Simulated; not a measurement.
One crystal and one scan (energy against volume) at two levels, PBE-D3(BJ) (plane waves to 420 eV, PAW, scalar-relativistic) and r2SCAN+rVV10 (plane waves to 500 eV, PAW, scalar-relativistic), each from its own relaxed cell and on its own mesh. The cell shown is that of PBE-D3(BJ).

hypothetical Ga (space group Fmmm)

```yaml
crystal:
  lattice:
    - [0.00000, 2.51581, 5.18369]
    - [1.39369, 0.00000, 5.18369]
    - [1.39369, 2.51581, 0.00000]
  atoms:
    - { symbol: Ga, position: [0.87110, 0.87110, 0.12890] }
    - { symbol: Ga, position: [0.12890, 0.12890, 0.87110] }
```

E(V) scan at fixed shape, V₀ the volume above. The atoms relax within the cell's symmetry.

E stands for the smeared free energy. Ga was placed on the black-P prototype; in this space group it isn't among the measured cells at hand, so it is a hypothetical phase, unless it forms under other conditions. Ga was relaxed with its symmetry unable to fall. The relaxation of Ga began in Cmce and ended in this group. With the shape held, the modulus is that of even scaling; a crystal free to change shape is softer. Percentages come from the unrounded values. Both scans cover V/V₀ from 0.940 to 1.060.

Results of PBE-D3(BJ):

* **Lattice constant a (Å)**: 2.787
* **Lattice constant b (Å)**: 5.032
* **Lattice constant c (Å)**: 10.37
* **Relaxed volume (Å³/atom)**: 18.18
* **Pressure at the smallest volume (GPa)**: 4.0
* **Bulk modulus at fixed cell shape B₀ (third-order Birch-Murnaghan fit) (GPa)**: 55.4
* **Pressure derivative B₀′ (fit)**: 4.9
* **Pressure for 5 % compression (fit) (GPa)**: 3.2

Problem. Estimate the r2SCAN+rVV10 values.

Solution. 
```
quantity                                                                     r2SCAN+rVV10  PBE-D3(BJ) − r2SCAN+rVV10
---------------------------------------------------------------------------  ------------  -------------------------
Lattice constant a (Å)                                                              2.743            +0.044 (+1.6 %)
Lattice constant b (Å)                                                              5.060            -0.028 (-0.6 %)
Lattice constant c (Å)                                                              10.26             +0.11 (+1.1 %)
Relaxed volume (Å³/atom)                                                            17.80             +0.38 (+2.1 %)
Pressure at the smallest volume (GPa)                                                 4.5               -0.5 (-12 %)
Bulk modulus at fixed cell shape B₀ (third-order Birch-Murnaghan fit) (GPa)          62.7               -7.3 (-12 %)
Pressure derivative B₀′ (fit)                                                         5.1                -0.2 (-2 %)
Pressure for 5 % compression (fit) (GPa)                                              3.7               -0.5 (-12 %)
```

PBE-D3(BJ) gives the higher value for: lattice constant a; lattice constant c; relaxed volume. PBE-D3(BJ) gives the lower value for: lattice constant b; pressure at the smallest volume; bulk modulus at fixed cell shape B₀; pressure for 5 % compression.

(A scan under strain: stresses follow from slopes of the energy per volume, elastic moduli from its curvatures.)
